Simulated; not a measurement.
Cs₃Sb:
```yaml
crystal:
  lattice:
    - [0.00000, 4.66884, 4.66884]
    - [4.66884, 0.00000, 4.66884]
    - [4.66884, 4.66884, 0.00000]
  atoms:
    - { symbol: Cs, position: [0.75000, 0.75000, 0.75000] }
    - { symbol: Cs, position: [0.25000, 0.25000, 0.25000] }
    - { symbol: Cs, position: [0.50000, 0.50000, 0.50000] }
    - { symbol: Sb, position: [0.00000, 0.00000, 0.00000] }
```

Relaxed with PBE. Special points in fractions of this cell's reciprocal vectors: Γ (0.000, 0.000, 0.000); X (0.500, 0.000, 0.500); U (0.625, 0.250, 0.625); K (0.375, 0.375, 0.750); L (0.500, 0.500, 0.500); W (0.500, 0.250, 0.750).

Problem. List the band energies nearest the valence-band maximum at these points for PBE in a plane-wave PAW code.

Solution. In eV from the valence-band maximum; about four levels below and three above (degenerate sets whole), none deeper than 8.9 eV; points with the same levels are listed once.

```
k                    below           above
-  -----------------------  --------------
Γ  -7.20 -0.36 -0.36 -0.36  0.62 1.23 1.23
X    -6.98 -0.79 0.00 0.00  1.19 1.44 2.57
U  -6.98 -0.63 -0.31 -0.18  1.58 1.72 2.49
L  -7.00 -0.77 -0.42 -0.42  2.31 2.60 2.60
W  -6.98 -0.49 -0.49 -0.17  1.61 2.12 2.12
```

Space group Fm-3m. The workflow started from a Materials Project entry (that database holds measured and hypothetical structures alike); the Crystallography Open Database copy checked does not list it. Its standing as an ambient phase is unchecked. Symmetry was held in the PBE relaxation; its stability against distortions is not shown here. Spin–orbit coupling is left out wherever it is not named.

Potentials: the later of the program's two PAW sets.
